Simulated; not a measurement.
BaF₂:
Space group P6₃/mmc (No. 194); a = b = 4.4026 Å, c = 6.0081 Å, α = β = 90.00°, γ = 120.00°

| atom | site | symmetry | x | y | z |
|---|---|---|---|---|---|
| Ba | 2c | -6m2 | 0.3333 | 0.6667 | 0.2500 |
| F | 2a | -3m. | 0.0000 | 0.0000 | 0.0000 |
| F | 2d | -6m2 | 0.6667 | 0.3333 | 0.2500 |

Relaxed with r²SCAN.

Q: Give the optical modes at the zone centre with their infrared activity from DFPT, r²SCAN in a plane-wave PAW code.

A: Transverse frequencies, without the LO–TO term; a row sums one degenerate level.

```tsv
ω (cm⁻¹)	degeneracy	IR ((D/Å)²/amu)	activity	symmetry
37i	1	7.43	IR	A2u
78	2	0.00	IR-inactive	E2g
84	1	0.00	IR-inactive	B1g
127	2	18.69	IR	E1u
132	2	0.00	IR-inactive	E2u
145	1	0.00	IR-inactive	B1g
160	1	0.78	IR	A2u
268	1	0.00	IR-inactive	B2u
308	2	0.00	IR-inactive	E2g
321	2	7.44	IR	E1u
```

Q: How high does the top mode go among those that the LO–TO term moves?

A: 404 cm⁻¹ for q along x, 404 cm⁻¹ for q along y, 269 cm⁻¹ for q along z.

Space group P6_3/mmc. The first step of the workflow began from a Materials Project structure, measured or hypothetical; the Crystallography Open Database copy checked does not list it. It is not the phase usual at ambient conditions (space group No. 225). Symmetry was held in the r²SCAN relaxation. At this level the phase is dynamically unstable (imaginary phonons). Scalar-relativistic: spin–orbit coupling is off unless named, which matters more the heavier the elements.

Potentials: the later of the program's two PAW sets.
